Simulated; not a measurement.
AlGaN$_{2}$:
```yaml
crystal:
  lattice:
    - [3.11530, 0.00000, 0.00000]
    - [0.00000, 3.11530, 0.00000]
    - [0.00000, 0.00000, 4.38426]
  atoms:
    - { symbol: Al, position: [0.50000, 0.50000, 0.50000] }
    - { symbol: Ga, position: [0.00000, 0.00000, 0.00000] }
    - { symbol: N, position: [0.50000, 0.00000, 0.74005] }
    - { symbol: N, position: [0.00000, 0.50000, 0.25995] }
```

Cartesian axes are those of the cell as given.

Question: Give the high-frequency dielectric tensor and the Born effective charge tensors of the independent atoms from DFPT, DFT-LDA with PAW potentials.

Answer: 
ε∞:
```
5.08  0.00  0.00
0.00  5.08  0.00
0.00  0.00  5.06
```
Z* of atom 1 (Al), rows: field, columns: displacement, in e:
```
2.52  0.00  0.00
0.00  2.52  0.00
0.00  0.00  2.70
```
Z* of atom 2 (Ga), rows: field, columns: displacement, in e:
```
2.61  0.00  0.00
0.00  2.61  0.00
0.00  0.00  2.46
```
Z* of atom 3 (N), rows: field, columns: displacement, in e:
```
-2.68   0.00   0.00
 0.00  -2.44   0.00
 0.00   0.00  -2.58
```

Space group P-4m2. The workflow started from a Materials Project entry (that database holds measured and hypothetical structures alike); the Crystallography Open Database copy checked does not list it. With Al and Ga taken as one species the cell has the higher symmetry F-43m, so it may be an ordered model of a mixed-site phase. Whether it is the stable phase at ambient conditions was not checked. The cell was relaxed with LDA under the symmetry of its start; phonons on a q-mesh show no instability. Spin–orbit coupling is left out wherever it is not named.

Potentials: the later of the program's two PAW sets.
